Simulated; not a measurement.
An input:

Input:
```yaml
crystal:
  lattice:
    - [3.9902835567, 0.0, 0.0]
    - [-1.9951417784, 3.4556869284, 0.0]
    - [0.0, 0.0, 13.1027407455]
  atoms:
    - { symbol: Ge, position: [0.0, 0.0, 0.4068086089] }
    - { symbol: Ge, position: [0.0, 0.0, 0.5931913911] }
    - { symbol: Ge, position: [0.0, 0.0, 0.9068086089] }
    - { symbol: Ge, position: [0.0, 0.0, 0.0931913911] }
    - { symbol: Ge, position: [0.3333333333, 0.6666666667, 0.3441051519] }
    - { symbol: Ge, position: [0.6666666667, 0.3333333333, 0.6558948481] }
    - { symbol: Ge, position: [0.6666666667, 0.3333333333, 0.8441051519] }
    - { symbol: Ge, position: [0.3333333333, 0.6666666667, 0.1558948481] }
kpoints:
  mp_grid: { grid: [8, 8, 2] }
  band_path:
    path:
      - [[0.0, 0.0, 0.0], [0.5, 0.0, 0.0], [0.3333333333, 0.3333333333, 0.0], [0.0, 0.0, 0.0], [0.0, 0.0, 0.5], [0.5, 0.0, 0.5], [0.3333333333, 0.3333333333, 0.5], [0.0, 0.0, 0.5]]  # Γ-M-K-Γ-A-L-H-A
      - [[0.5, 0.0, 0.5], [0.5, 0.0, 0.0]]  # L-M
      - [[0.3333333333, 0.3333333333, 0.5], [0.3333333333, 0.3333333333, 0.0]]  # H-K
      - [VBM, CBM]
    npoints: 12
hamiltonian:
  xc: r2scan
  dispersion: d4
  pseudopotentials: { kind: paw }
scf:
  n_extra_bands: 16
  convergence: { dr2_threshold: 0.0000000001 }
  occupations: { method: fixed }
checkpoint: { write: static.run }
output:
  forces: true
  stress: true
  eigenvalues: true
  cutoff_correction: 700 eV
  dos:
    e_range: [-15.0, 12.0]
    de: 0.05
    nscf_kmesh: { grid: [12, 12, 4] }
    projected: { site_lists: { cell: [Ge] } }
```

How many symmetry operations and irreducible k-points will the run report?

24 operations, 20 of 128 k-points.

With a cutoff of 500 eV, how many plane waves at Γ?

4625.

It took roughly 4 core-minutes on shared server cores.

Space group P6_3/mmc. The workflow started from a Materials Project entry (that database holds measured and hypothetical structures alike); the Crystallography Open Database copy checked does not list it. It is not the phase usual at ambient conditions (space group No. 227). Symmetry was held in the r²SCAN+D4 relaxation; whether a distortion lowers the energy is not shown.

Potentials: the later of the program's two PAW sets.

The program is a plane-wave DFT code.
